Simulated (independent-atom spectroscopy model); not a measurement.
# Electron backscattering and penetration of TiAl₃

Material: TiAl₃, density 3.42 g/cm³ (from a DFT-relaxed cell). Simulated by single-scattering Monte Carlo in a thick homogeneous target (6000 tracks per energy, so values carry statistical noise): Dirac partial-wave elastic cross sections of free atoms and continuous slowing down by the Joy-Luo formula, without straggling or secondary electrons. Tracks are followed down to 3 % of the beam energy or 100 eV, whichever is larger.

Beam tilt 70° from the normal.

```
beam (keV)  backscatter coefficient  mean exit energy / beam energy  depth holding 99 % of tracks (nm)  median deposition depth (nm)  radius holding 90 % of exits (nm)
        10                     0.50                            0.77                                670                           170                                500
        15                     0.50                            0.78                               1400                           350                                980
        50                     0.51                            0.78                              11000                          2800                               7800
```

Run: 1.8 s of CPU time on 1 thread of Intel(R) Xeon(R) Processor @ 2.60GHz (shared host), peak memory 0.87 GiB.
